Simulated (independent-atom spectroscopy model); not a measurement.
Simulated ion backscattering from a thin film (Rutherford cross sections with L'Ecuyer screening, mean atomic weights, no energy loss or resonances); ideal resolution, and atoms about as light as the ion give no peak. Conditions: 1 MeV ⁴He ions, scattering angle 165°.

Problem. Which composition gives this spectrum?

```tsv
energy (keV)	relative intensity
75	0.49
366	5.1
927	100.0
```

In this model the signal per atom, relative to the largest, is 0.000618 for the peak at 75, 0.00850 for the peak at 366, 1.00 for the peak at 927.

A. Li₈BiO₆
B. Li₄Bi₃O₈
C. Li₃BiO₄
D. LiBi₃O₆

Solution. A. Assignments: 75 Li, 366 O, 927 Bi. Intensity over signal per atom gives Li 0.49/0.000618 ≈ 800, O 5.1/0.00850 ≈ 600, Bi 100.0/1.00 ≈ 100, in the ratio 8 : 6 : 1.
